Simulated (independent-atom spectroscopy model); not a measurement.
**X-ray reflectivity of Sc / Si**

Calculated: specular X-ray reflectivity by Parratt recursion with Névot-Croce roughness and Henke factors; no beam divergence or background; θ is the grazing angle of incidence, not 2θ. Photon energy 17479.3 eV; layers from the top.

```
layer  density (g/cm³)  thickness (nm)  roughness of its top (nm)
   Sc              2.8            2.04                       0.38
   Si             2.33       substrate                       0.68
```

| θ (°) | log₁₀ R |
| --- | --- |
| 0.1 | -0.03 |
| 0.15 | -1.60 |
| 0.2 | -2.20 |
| 0.25 | -2.62 |
| 0.3 | -2.94 |
| 0.35 | -3.22 |
| 0.4 | -3.47 |
| 0.45 | -3.70 |
| 0.5 | -3.91 |
| 0.55 | -4.12 |
| 0.6 | -4.32 |
| 0.65 | -4.51 |
| 0.7 | -4.70 |
| 0.75 | -4.88 |
| 0.8 | -5.05 |
| 0.85 | -5.22 |
| 0.9 | -5.37 |
| 0.95 | -5.53 |
| 1 | -5.67 |
| 1.05 | -5.82 |
| 1.1 | -5.96 |
| 1.15 | -6.10 |
| 1.2 | -6.24 |
| 1.25 | -6.38 |
| 1.3 | -6.52 |
| 1.35 | -6.66 |
| 1.4 | -6.81 |
| 1.45 | -6.95 |
| 1.5 | -7.10 |
| 1.55 | -7.25 |
| 1.6 | -7.40 |
| 1.65 | -7.55 |
| 1.7 | -7.71 |
| 1.75 | -7.86 |
| 1.8 | -8.02 |
| 1.85 | -8.17 |
| 1.9 | -8.33 |
| 1.95 | -8.49 |
| 2 | -8.66 |
| 2.05 | -8.82 |
| 2.1 | -8.99 |

The reflectivity stays below one half from 0.15° on. Away from its ends the grid shows no minima deeper than 0.02 in log₁₀ R, and log₁₀ R is -9.0 at 2.1°.
